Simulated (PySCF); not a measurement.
A molecule has these computed properties:

```
Quantity                                                                                              Result
------------------------------------------------------------------------------------------------  ----------
mean static polarisability (r2SCAN/def2-TZVPD, PySCF; gas phase, geometry PBE0-D3(BJ)/def2-TZVP)  35.2 bohr³
highest occupied level (PBE0/def2-TZVPD, PySCF; gas phase, geometry PBE0-D3(BJ)/def2-TZVP)          -9.10 eV
orbital gap (PBE0/def2-TZVPD, PySCF; gas phase, geometry PBE0-D3(BJ)/def2-TZVP)                      8.35 eV
dipole moment (PBE0/def2-TZVPD, PySCF; gas phase, geometry PBE0-D3(BJ)/def2-TZVP)                     0.34 D
highest occupied level (r2SCAN/def2-TZVPD, PySCF; gas phase, geometry PBE0-D3(BJ)/def2-TZVP)        -8.13 eV
dipole moment (r2SCAN/def2-TZVPD, PySCF; gas phase, geometry PBE0-D3(BJ)/def2-TZVP)                   0.29 D
orbital gap (r2SCAN/def2-TZVPD, PySCF; gas phase, geometry PBE0-D3(BJ)/def2-TZVP)                    7.29 eV
mean static polarisability (PBE0/def2-TZVPD, PySCF; gas phase, geometry PBE0-D3(BJ)/def2-TZVP)    34.9 bohr³
```

Which substance is it?
A. H2Be (SMILES [BeH2])
B. H2BeClN (SMILES [NH2][Be][Cl])
C. BeBrF (SMILES [F][Be][Br])
D. H2BeSe (SMILES [BeH][SeH])

C, BeBrF (SMILES [F][Be][Br]). The others differ: H2BeClN (SMILES [NH2][Be][Cl]) has highest occupied level -6.49 eV (r2SCAN/def2-TZVPD, PySCF) and orbital gap 6.05 eV (r2SCAN/def2-TZVPD, PySCF); H2BeSe (SMILES [BeH][SeH]) has orbital gap 5.12 eV (r2SCAN/def2-TZVPD, PySCF) and highest occupied level -6.57 eV (r2SCAN/def2-TZVPD, PySCF); H2Be (SMILES [BeH2]) has dipole moment 0.00 D (PBE0/def2-TZVPD, PySCF; gas phase, geometry PBE-D3(BJ)/def2-TZVPD) and mean static polarisability 20.8 bohr³ (PBE0/def2-TZVPD, PySCF; gas phase, geometry PBE-D3(BJ)/def2-TZVPD).
